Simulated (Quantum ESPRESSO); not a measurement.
```
CELL_PARAMETERS angstrom
     -2.83500     2.83500     3.40500
      2.83500    -2.83500     3.40500
      2.83500     2.83500    -3.40500
ATOMIC_POSITIONS crystal
  K  0.25000 0.25000 0.00000
  K  0.75000 0.75000 0.00000
  H  0.50000 0.00000 0.50000
  H  0.00000 0.50000 0.50000
  F  0.64325 0.14325 0.78650
  F  0.14325 0.35675 0.50000
  F  0.35675 0.85675 0.21350
  F  0.85675 0.64325 0.50000
```
The cell was made here from an entry of the Crystallography Open Database (unchecked): atoms relaxed with PBE in the measured cell (PBE without dispersion, pw.x of a modified build of Quantum ESPRESSO, symmetry kept).  Stability against distortions was not tested.

A lattice sum over point charges, one formal value an element (K +1, H +1, F -1), with no Sternheimer factor, costs far less than a self-consistent run. Taken along the main axis of each site's self-consistent tensor, it gives:

| site | V along that axis, point charges (a.u.) |
|---|---|
| H (atoms 3, 4) | -0.378 |
| F (atoms 5, 6, 7, 8) | 0.163 |

How do the values of a PBE PAW density (pw.x of Quantum ESPRESSO, JTH datasets) with the all-electron reconstruction of Petrilli and co-workers compare?


```csv
site,"Vzz, PAW (a.u.)",PAW over point charges
H,0.072,-0.2
F,1.042,6.4
```
Along that axis the sign differs on H.  Cores are frozen. Against all-electron runs on small test molecules, this scheme's |Vzz| missed by −3 to +1 % on H, −6 to +4 % (−29 % in KF) on F.
